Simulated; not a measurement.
**WS₂ as a free-standing sheet: computed properties**

WS$_{2}$:
```yaml
crystal:
  lattice:
    - [3.20019, 0.00000, 0.00000]
    - [0.00000, 5.72048, 0.00000]
    - [0.00000, 0.00000, 33.00000]
  atoms:
    - { symbol: W, position: [0.75000, 0.19869, 0.50216] }
    - { symbol: W, position: [0.25000, 0.80131, 0.49784] }
    - { symbol: S, position: [0.25000, 0.08461, 0.55286] }
    - { symbol: S, position: [0.75000, 0.57989, 0.54028] }
    - { symbol: S, position: [0.75000, 0.91539, 0.44714] }
    - { symbol: S, position: [0.25000, 0.42011, 0.45972] }
```
Free-standing layer in the xy plane with vacuum along z and no interaction between images.

Method: PBE in a plane-wave PAW code. Lattice and atoms are relaxed at this level; other levels are named.

Structure:

```
Property                                                  Value
-------------------------------------  ------------------------
In-plane lattice                       a = 3.200 Å, b = 5.720 Å
Distance between the outermost nuclei                    3.49 Å
```

Electronic structure:

```
Quantity                        Result
----------------------------  --------
Electronic character          metallic
Work function                  5.64 eV
Gap with spin–orbit coupling      none
```

Phonons:

```
Quantity                                           Value
-----------------------------  -------------------------
Highest zone-centre frequency                   425 cm⁻¹
Dynamical stability at Γ       no clearly imaginary mode
```

Space group P2_1/m (1T′-type). The layer was typed in or built on a layer type; whether it exists free-standing was not checked. Symmetry was held in the PBE relaxation. No spin polarisation was allowed. As this level gives no gap, phonon frequencies hold no LO–TO term and depend on the k-mesh and smearing (Fermi–Dirac, 0.1 eV here). Scalar-relativistic: spin–orbit coupling is off unless named, which matters more the heavier the elements.

Potentials: the later of the program's two PAW sets.
